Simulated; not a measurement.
Input, command and steps of a relaxation.

```yaml
crystal:
  lattice:
    - [-1.9771285555, 1.9771285555, 6.4330260507]
    - [1.9771285555, -1.9771285555, 6.4330260507]
    - [1.9771285555, 1.9771285555, -6.4330260507]
  atoms:
    - { symbol: Ba, position: [0.0, 0.0, 0.0] }
    - { symbol: Cd, position: [0.34, 0.34, 0.0] }
    - { symbol: Cd, position: [0.66, 0.66, 0.0] }
basis:
  ecutwfc: 420
kpoints:
  mp_grid: { grid: [6, 6, 6] }
hamiltonian:
  xc: pbe
scf:
  occupations: { method: gaussian, width: 0.1 }
  lower_state_search: "off"
output:
  forces: true
  stress: true
  eigenvalues: true
relax:
  adjacent_minimum: "off"
  f_tol: 0.04
  max_steps: 70
  cell: { stress_tol: 0.4 }
```

```bash
dft run input.yaml --threads 1 --pin off --max-ram 2560MiB --backend cpu --events-out ev --progress --plain --runs-dir out
```

Level of theory: DFT PBE, scalar-relativistic, plane waves, PAW.

Of 4 frames 4 are shown, positions in Å and forces in eV/Å; the SCF threshold varies from step to step. Steps run on the plane waves of an earlier cell, with a Pulay correction in the pressure. The basis is chosen afresh for the last frame, the zero of the energies, and at times for earlier ones too; energy and pressure step there, also at an unchanged geometry.

```xyz
3
Lattice="-1.9771 1.9771 6.4330 1.9771 -1.9771 6.4330 1.9771 1.9771 -6.4330" Properties=species:S:1:pos:R:3:forces:R:3 pbc="T T T" step=1 free_energy_over_end_meV_per_atom=130.55 pressure_GPa=1.20
Ba    0.0000    0.0000    0.0000    0.0000    0.0000    0.0000
Cd    0.0000    0.0000    4.3745    0.0000    0.0000   -0.8319
Cd    0.0000    0.0000    8.4916    0.0000    0.0000    0.8319
3
Lattice="-2.0262 2.0262 6.2684 2.0262 -2.0262 6.2684 2.0262 2.0262 -6.2684" Properties=species:S:1:pos:R:3:forces:R:3 pbc="T T T" step=2 free_energy_over_end_meV_per_atom=33.43 pressure_GPa=-0.57
Ba    0.0000    0.0000    0.0000    0.0000    0.0000    0.0000
Cd    0.0000    0.0000    4.0747    0.0000    0.0000   -0.4033
Cd    0.0000    0.0000    8.4620    0.0000    0.0000    0.4033
3
Lattice="-2.0331 2.0331 5.9724 2.0331 -2.0331 5.9724 2.0331 2.0331 -5.9724" Properties=species:S:1:pos:R:3:forces:R:3 pbc="T T T" step=3 free_energy_over_end_meV_per_atom=-0.12 pressure_GPa=0.07
Ba    0.0000    0.0000    0.0000    0.0000    0.0000    0.0000
Cd    0.0000    0.0000    3.7015    0.0000    0.0000    0.0306
Cd    0.0000    0.0000    8.2434    0.0000    0.0000   -0.0306
3
Lattice="-2.0331 2.0331 5.9724 2.0331 -2.0331 5.9724 2.0331 2.0331 -5.9724" Properties=species:S:1:pos:R:3:forces:R:3 pbc="T T T" step=4 free_energy_over_end_meV_per_atom=0.00 pressure_GPa=0.07
Ba    0.0000    0.0000    0.0000    0.0000    0.0000    0.0000
Cd    0.0000    0.0000    3.7015    0.0000    0.0000    0.0305
Cd    0.0000    0.0000    8.2434    0.0000    0.0000   -0.0305
```

The start puts this composition into another compound's structure type, which needn't suit it. At the end the space group is I4/mmm (tolerance 0.05 Å).

Time: 25 s on 1 thread of Arm Neoverse V1, with other jobs on the host, peak memory 0.39 GiB.

The k mesh is coarse.